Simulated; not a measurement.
Input:

ZnGeP2 (chalcopyrite)

Space group I-42d (No. 122); a = b = 5.500 Å, c = 10.844 Å, α = β = γ = 90.00°

```
atom  site  symmetry       x       y       z
----  ----  --------  ------  ------  ------
Zn      4a      -4..  0.0000  0.0000  0.0000
Ge      4b      -4..  0.0000  0.0000  0.5000
P       8d       .2.  0.2500  0.2466  0.3750
```
(The calculation used a cell of 8 atoms; values per cell refer to that cell.)

The volume is varied about the relaxed value V₀ at fixed cell shape. The atoms relax within the cell's symmetry.

Computed with PBE (plane waves to 420 eV, PAW, scalar-relativistic). k mesh 9×9×9 (Γ-centred), Fermi-Dirac smearing 0.05 eV. E stands for the smeared free energy. Compression counts positive. With the shape held, the modulus is that of even scaling; a crystal free to change shape is softer. Relaxed ZnGeP2 has the space group of a phase filed in the COD or a table of measured cells, and wasn't matched to it further. ZnGeP2 was relaxed with its symmetry unable to fall. The zero of ΔE is the relaxed starting cell.

The scan covers V/V₀ from 0.940 to 1.060 in 13 points.

What pressure does the cell carry at V/V₀ = 0.940?

5.30 GPa.

What is ΔE at V/V₀ = 1.060?

15.3 meV/atom.

What is ΔE at V/V₀ = 0.940?

19.2 meV/atom.

(A scan under strain: stresses follow from slopes of the energy per volume, elastic moduli from its curvatures.)
